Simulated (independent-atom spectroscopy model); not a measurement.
Calculated: angle-resolved photoelectron peak ratio of a uniform film on a substrate, with effective attenuation lengths from TPP-2M inelastic mean free paths (nominal band gaps) corrected for elastic scattering by the single-scattering albedo, Dirac-Hartree-Slater cross sections, magic-angle geometry in the dipole approximation. Angles are from the surface normal. Film CdTe (5.49 g/cm³) on SiC (3.21 g/cm³), photon energy 1253.6 eV, peaks Te 3d5/2 (film) and C 1s (substrate).

Attenuation lengths: 1.24 nm for the film peak in the film, 1.65 nm for the substrate peak in the film and 1.93 nm in the substrate.

Q: The model is R = R∞·[1 − exp(−d/(L_f cos θ))]/exp(−d/(L_s cos θ)), with L_f and L_s the lengths of the film and substrate peaks in the film, and R∞ = 3.226 the ratio of the two bulk signals. How thick is the film?

```csv
emission angle (°),film/substrate ratio
0,3.27
10,3.33
20,3.54
30,3.93
40,4.63
45,5.17
50,5.92
55,7.00
```

A: d = 1.0 nm. At normal emission 1 − exp(−d/L_f) = 0.552 and exp(−d/L_s) = 0.545, which gives R ≈ 3.27.
